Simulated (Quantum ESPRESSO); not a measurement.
**LiBH₄ (changed cell): field gradients at the nuclei**

```
CELL_PARAMETERS angstrom
      4.18000     0.00000     0.00000
     -2.09000     3.61999     0.00000
      0.00000     0.00000     6.70992
ATOMIC_POSITIONS crystal
  Li 0.33333 0.66667 0.99992
  Li 0.66667 0.33333 0.49992
  B  0.33333 0.66667 0.55779
  B  0.66667 0.33333 0.05779
  H  0.33333 0.66667 0.37631
  H  0.66667 0.33333 0.87631
  H  0.17467 0.34935 0.61833
  H  0.82533 0.17467 0.11833
  H  0.65065 0.82533 0.61833
  H  0.82533 0.65065 0.11833
  H  0.17467 0.82533 0.61833
  H  0.34935 0.17467 0.11833
```
The cell was made here from a computed Materials Project entry: Li1 and its equivalents moved by 0.04 Å along (0.00, 0.00, -1.00), space group kept. The parent is LiBH4 in P6₃mc; whether this form has been observed was not checked. Stability against distortions was not tested.

Computed: field gradients by the PAW reconstruction of the field gradient on a scalar-relativistic PBE ground state (a modified build of Quantum ESPRESSO, JTH datasets), 30 Ha, k-mesh 6×6×4 through Γ.

```json
[
 {"site": "Li (atoms 1, 2)", "site symmetry": "3m", "Vzz (10²¹ V/m²)": "under 0.2", "η_Q": "–", "∣C_Q∣ (MHz)": "under 0.19 (⁷Li)"},
 {"site": "B (atoms 3, 4)", "site symmetry": "3m", "Vzz (10²¹ V/m²)": "under 0.2", "η_Q": "–", "∣C_Q∣ (MHz)": "under 0.19 (¹¹B)"},
 {"site": "H1 (atoms 5, 6)", "site symmetry": "3m", "Vzz (10²¹ V/m²)": "1.86", "η_Q": "0.00", "∣C_Q∣ (MHz)": "0.13 (²H)"},
 {"site": "H2 (atoms 7, 8, 9, 10, 11, 12)", "site symmetry": "m", "Vzz (10²¹ V/m²)": "1.74", "η_Q": "0.07", "∣C_Q∣ (MHz)": "0.12 (²H)"}
]
```

Quadrupole moments taken as inputs (sizes, barn, from the tables of PySCF and pymatgen): ⁷Li 0.0401, ¹¹B 0.0406, ²H 0.00286.

Convention: |Vzz| is the largest principal value, η_Q = (Vxx − Vyy)/Vzz, |C_Q| = |eQVzz/h|. Cores are frozen. Against all-electron runs on small test molecules, this scheme's |Vzz| missed by −3 to +1 % on H.
